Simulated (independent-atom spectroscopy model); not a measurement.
**Electron backscattering and penetration of Nb₂CrB₂**

Material: Nb₂CrB₂, density 7.464 g/cm³ (from a DFT-relaxed cell). Monte Carlo simulation with 6000 electron tracks, free-atom Dirac elastic cross sections and the Joy-Luo stopping power; no straggling, secondaries or channelling.

Input settings:

```yaml
task: "sem"
elements: ["Nb", "Cr", "B"]
counts: [2, 1, 2]
density: 7.464   # g/cm^3
beam_energy: [7, 20, 25]   # keV
tilt: 30   # deg
```

Beam tilt 30° from the normal.

| beam (keV) | backscatter coefficient | mean exit energy / beam energy | depth holding 99 % of tracks (nm) | median deposition depth (nm) | radius holding 90 % of exits (nm) |
| --- | --- | --- | --- | --- | --- |
| 7 | 0.36 | 0.71 | 220 | 64 | 120 |
| 20 | 0.37 | 0.72 | 1200 | 350 | 690 |
| 25 | 0.38 | 0.72 | 1700 | 510 | 1000 |

Run: 1.6 s of CPU time on 1 thread of Intel(R) Xeon(R) Processor @ 2.60GHz (shared host), peak memory 0.87 GiB.
